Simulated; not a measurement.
A geometry of TiCo away from equilibrium: step 2 of the relaxation of a generated trial cell of TiCo in the AFLOW prototype AB_cP8_198_a_a (B20, as in FeSi). The numbers are results of PBE (plane waves to 420 eV, PAW, scalar-relativistic), not measurements. Γ-centred k-mesh 7×7×7 on the run's cell (coarser than for final values), Fermi–Dirac smearing 0.05 eV.

```yaml
crystal:
  lattice:
    - [4.76187, 0.00000, 0.00000]
    - [0.00000, 4.76187, 0.00000]
    - [0.00000, 0.00000, 4.76187]
  atoms:
    - { symbol: Ti, position: [0.14154, 0.14154, 0.14154] }
    - { symbol: Ti, position: [0.64154, 0.35846, 0.85846] }
    - { symbol: Ti, position: [0.85846, 0.64154, 0.35846] }
    - { symbol: Ti, position: [0.35846, 0.85846, 0.64154] }
    - { symbol: Co, position: [0.84186, 0.84186, 0.84186] }
    - { symbol: Co, position: [0.34186, 0.65814, 0.15814] }
    - { symbol: Co, position: [0.15814, 0.34186, 0.65814] }
    - { symbol: Co, position: [0.65814, 0.15814, 0.34186] }
```
Spin-polarised start, with parallel moments on Co.

Question: Give the Cartesian forces on all atoms (eV/Å).

Answer: 
```json
[
 {"atom": "Ti1", "Fx": "0.39", "Fy": "0.39", "Fz": "0.39"},
 {"atom": "Ti2", "Fx": "0.39", "Fy": "-0.39", "Fz": "-0.39"},
 {"atom": "Ti3", "Fx": "-0.39", "Fy": "0.39", "Fz": "-0.39"},
 {"atom": "Ti4", "Fx": "-0.39", "Fy": "-0.39", "Fz": "0.39"},
 {"atom": "Co5", "Fx": "-0.13", "Fy": "-0.13", "Fz": "-0.13"},
 {"atom": "Co6", "Fx": "-0.13", "Fy": "0.13", "Fz": "0.13"},
 {"atom": "Co7", "Fx": "0.13", "Fy": "-0.13", "Fz": "0.13"},
 {"atom": "Co8", "Fx": "0.13", "Fy": "0.13", "Fz": "-0.13"}
]
```

Question: What is the pressure?

Answer: +1.3 GPa, compression positive.

Question: How much energy per atom can still be gained by relaxing?

Answer: 0.05 eV/atom; the path ends in P2₁3 (No. 198) (AFLOW prototype AB_cP8_198_a_a (B20, as in FeSi)).

No spin polarisation in the result: the starting moments vanished. A magnetic state may lie lower.

The run could not lose the symmetry of its start, so the end can be a saddle point.

The end of the path is a generated cell of TiCo: the first start was made by placing the elements on the sites of a structure type, and the end was not matched to a known phase here, so it may be hypothetical. Known forms of TiCo include space group No. 221.
